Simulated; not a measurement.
GdBr:
```
CELL_PARAMETERS angstrom
      3.84787     0.00000     0.00000
     -1.92394     3.33236     0.00000
      0.00000     0.00000     9.96901
ATOMIC_POSITIONS crystal
  Gd 0.66667 0.33333 0.85845
  Gd 0.33333 0.66667 0.14155
  Br 0.66667 0.33333 0.33469
  Br 0.33333 0.66667 0.66531
```
The run started spin-polarised and ended ferromagnetic.

Relaxed with r²SCAN+D4. Special points in fractions of this cell's reciprocal vectors: Γ (0.000, 0.000, 0.000); M (0.500, 0.000, 0.000); K (0.333, 0.333, 0.000); A (0.000, 0.000, 0.500); L (0.500, 0.000, 0.500); H (0.333, 0.333, 0.500).

Problem. List the band energies nearest the Fermi level at these points for r²SCAN+D4 in a plane-wave PAW code.

Solution. In eV from the Fermi level; about four levels below and three above (degenerate sets whole), none deeper than 8.9 eV; points with the same levels are listed once.

| k | below | above |
|---|---|---|
| Γ ↑ | -3.85 -3.85 -3.00 -1.13 | 0.63 0.63 0.81 |
| M ↑ | -4.22 -1.66 -1.51 -1.19 | 0.51 1.40 3.41 |
| K ↑ | -4.84 -4.84 -1.24 -1.24 -1.14 | 0.92 1.05 2.93 2.93 |
| A ↑ | -3.80 -3.80 -2.42 -1.56 | 0.64 0.64 0.83 |
| L ↑ | -4.27 -1.70 -1.63 -1.09 | 0.47 1.45 3.11 |
| H ↑ | -4.77 -4.77 -1.29 -1.29 -1.13 | 0.87 1.24 2.98 2.98 |
| Γ ↓ | -3.91 -3.91 -3.84 -3.84 -1.68 | 0.30 0.83 0.88 |
| M ↓ | -4.71 -4.40 -4.21 -0.52 | 0.42 0.48 0.92 |
| K ↓ | -5.31 -5.31 -5.30 -4.66 -4.66 -0.47 | 0.87 0.87 0.90 0.90 |
| A ↓ | -3.92 -3.92 -3.83 -3.83 -1.34 | 0.02 0.83 0.90 |
| L ↓ | -4.66 -4.38 -4.23 -0.48 | 0.28 0.51 0.92 0.92 |
| H ↓ | -5.31 -5.31 -4.66 -4.66 -0.46 | 0.85 0.85 0.90 0.90 |

Space group P-3m1. The first step of the workflow began from a Materials Project structure, measured or hypothetical; the Crystallography Open Database copy checked does not list it. Whether it is the stable phase at ambient conditions was not checked. The cell was relaxed with r²SCAN+D4 under the symmetry of its start; whether a distortion lowers the energy is not shown. Spin order of the final state: ferromagnetic, chosen from 2 collinear starts compared on coarse meshes (ties went to the first, and starts can fall back to one state), not a proven ground state. The 4f shell is in the valence, and the state reached may lie above the lowest one. Other orbital occupations within this spin state were not tried. No Hubbard U is applied. The compound may be a true metal, but semilocal functionals without U, or a wrong spin order, can also close a gap. Spin–orbit coupling is left out wherever it is not named.

Potentials: the later of the program's two PAW sets.
